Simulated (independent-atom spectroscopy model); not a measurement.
**Electron backscattering and penetration of Rb₃AgSn₃Se₈**

Material: Rb₃AgSn₃Se₈, density 4.591 g/cm³ (from a DFT-relaxed cell). Monte Carlo simulation with 6000 electron tracks, free-atom Dirac elastic cross sections and the Joy-Luo stopping power; no straggling, secondaries or channelling.

Input settings:

```yaml
task: "sem"
elements: ["Rb", "Ag", "Sn", "Se"]
counts: [3, 1, 3, 8]
density: 4.591   # g/cm^3
beam_energy: [2, 5, 50]   # keV
tilt: 0   # deg
```

Beam tilt 0° from the normal.

```csv
beam (keV),backscatter coefficient,mean exit energy / beam energy,depth holding 99 % of tracks (nm),median deposition depth (nm),radius holding 90 % of exits (nm)
2,0.36,0.71,66,19,29
5,0.35,0.71,230,69,120
50,0.36,0.72,9500,2900,5400
```

Run: 2.0 s of CPU time on 1 thread of Intel(R) Xeon(R) Processor @ 2.60GHz (shared host), peak memory 0.87 GiB.
